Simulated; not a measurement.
GaAgSe2 (chalcopyrite)

```yaml
crystal:
  lattice:
    - [-3.02290, 3.02290, 5.63288]
    - [3.02290, -3.02290, 5.63288]
    - [3.02290, 3.02290, -5.63288]
  atoms:
    - { symbol: Ag, position: [0.75000, 0.25000, 0.50000] }
    - { symbol: Ag, position: [0.00000, 0.00000, 0.00000] }
    - { symbol: Ga, position: [0.25000, 0.75000, 0.50000] }
    - { symbol: Ga, position: [0.50000, 0.50000, 0.00000] }
    - { symbol: Se, position: [0.15361, 0.12500, 0.52861] }
    - { symbol: Se, position: [0.59639, 0.62500, 0.47139] }
    - { symbol: Se, position: [0.37500, 0.84639, 0.97139] }
    - { symbol: Se, position: [0.87500, 0.40361, 0.02861] }
```

The slice is a (100) plane (indices of the conventional cell) through the point (0.500, 0.500, 0.000) (fractional), spanned by u = [101] and v = [110] in vectors of this cell: u (6.05 Å) and v (11.27 Å, at 90° to u). It covers one period; positions are fractions (u, v).

Method: PBE (plane waves to 420 eV, PAW, scalar-relativistic). k mesh 8×8×8. Inside the PAW spheres the values are not all-electron values, and peaks at nuclei hang on which shells count as valence. GaAgSe2 was relaxed with its symmetry unable to fall. Relaxed GaAgSe2 has the space group of a phase filed in the COD or a table of measured cells, and wasn't matched to it further.

Task: Around which element is the density of the lowest conduction band (whole band as if filled, smooth part) largest on this plane?

Result: Ga. Mean over a disc round each atom, of radius 0.45 times the shortest bond: Ga 0.054, Ag 0.005 e/Å³.

Task: Around which element is the density of the highest valence band (whole band, smooth part) largest on this plane?

Result: Ag. Mean over a disc round each atom, of radius 0.45 times the shortest bond: Ag 0.010, Ga 0.002 e/Å³.

Task: Predict the map of the electrostatic potential energy of an electron, from the cell's mean on the slice.

Result: 
```
|xx0689999860x|
|x036899998630|
|5677876678776|
|888872xx27888|
|99984xxxx4899|
|99982xxxx2899|
|99984xxxx4899|
|999872xx27899|
|6788886688887|
|x058999999850|
|xx0799999970x|
|xxx69999996xx|
|xx0799999970x|
|x058888888850|
|6787765567787|
|998751xx15789|
|99972xxxx2799|
|99971xxxx1799|
|99873xxxx3789|
|887651xx15678|
|5665565565566|
|x036788887630|
|xx0589999850x|
|xxx58999985xx|
```
Scale: ten equal steps from -2.00 (start of '0') to 6.11 (end of '9'), in the order '0123456789'. Values: electrostatic potential energy of an electron, from the cell's mean, in eV. The map has 13 points along u (one character each, u = 0 at the left) and 24 along v (v = 0 in the bottom row). Points within 1 Å of a nucleus are blanked (x), as the pseudised field means little there. Values under -2 eV are set to -2. The zero, the cell's mean, hangs on the PAW cores.
